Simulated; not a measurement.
## Data sheet: Co₂Li₅Nb₅O₁₈ (DFT)

Co₂Li₅Nb₅O₁₈:
```
CELL_PARAMETERS angstrom
      5.12148     0.00000     0.00000
     -2.56074     4.43533     0.00000
      0.00000     0.00000    13.83742
ATOMIC_POSITIONS crystal
  Co 0.00000 0.00000 0.20450
  Co 0.00000 0.00000 0.98903
  Li 0.66667 0.33333 0.04747
  Li 0.66667 0.33333 0.55644
  Li 0.33333 0.66667 0.38671
  Li 0.33333 0.66667 0.88929
  Li 0.00000 0.00000 0.72364
  Nb 0.33333 0.66667 0.16229
  Nb 0.66667 0.33333 0.33771
  Nb 0.00000 0.00000 0.50384
  Nb 0.33333 0.66667 0.67041
  Nb 0.66667 0.33333 0.83737
  O  0.02739 0.70879 0.10516
  O  0.68140 0.97261 0.10516
  O  0.00760 0.36640 0.27009
  O  0.29121 0.31860 0.10516
  O  0.35880 0.99240 0.27009
  O  0.63360 0.64120 0.27009
  O  0.70063 0.04375 0.43621
  O  0.34312 0.29937 0.43621
  O  0.67636 0.71074 0.60287
  O  0.95625 0.65688 0.43621
  O  0.03437 0.32364 0.60287
  O  0.28926 0.96563 0.60287
  O  0.36674 0.37716 0.76968
  O  0.01043 0.63326 0.76968
  O  0.34133 0.04554 0.93575
  O  0.62284 0.98957 0.76968
  O  0.70421 0.65867 0.93575
  O  0.95446 0.29579 0.93575
```
The run is spin-polarised; directions of the spins, atom by atom: ↑ ↑ 0 0 0 0 0 0 0 0 0 0 0 0 0 0 0 0 0 0 0 0 0 0 0 0 ↑ 0 ↑ ↑.

Space group P3 (No. 143); conventional cell a = b = 5.121 Å, c = 13.837 Å, α = β = 90.00°, γ = 120.00°.

Method: r²SCAN (plane waves, PAW). Structure relaxed to zero pressure with the same functional. Other levels are named where they apply.

Cell and energy:

* **Volume per atom**: 10.48 Å³
* **Density**: 4.78 g/cm³
* **Formation energy from the elements (no fitted shifts)**: -235 kJ/mol of atoms

Electronic structure:

Band gap: 0.15 eV (direct)
Valence-band maximum: at L
Conduction-band minimum: at L (3 equivalent valleys)

Magnetism:

* **Magnetic order**: ferromagnetic
* **Net moment**: 0.27 μB per atom

The start of the workflow was typed in or built on a structure type; neither database checked (COD, Materials Project) lists it. Whether it is the stable phase at ambient conditions was not checked. Symmetry was held in the r²SCAN relaxation; whether a distortion lowers the energy is not shown. The final state is ferromagnetic, chosen from 2 collinear starts compared on coarse meshes (ties went to the first, and starts can fall back to one state), not a proven ground state. Other orbital occupations within this spin state were not tried. No Hubbard U is applied. The references are the lowest solids computed at this level, not always the standard phases (solids in place of the gases). Spin–orbit coupling is left out wherever it is not named.

Potentials: the later of the program's two PAW sets.
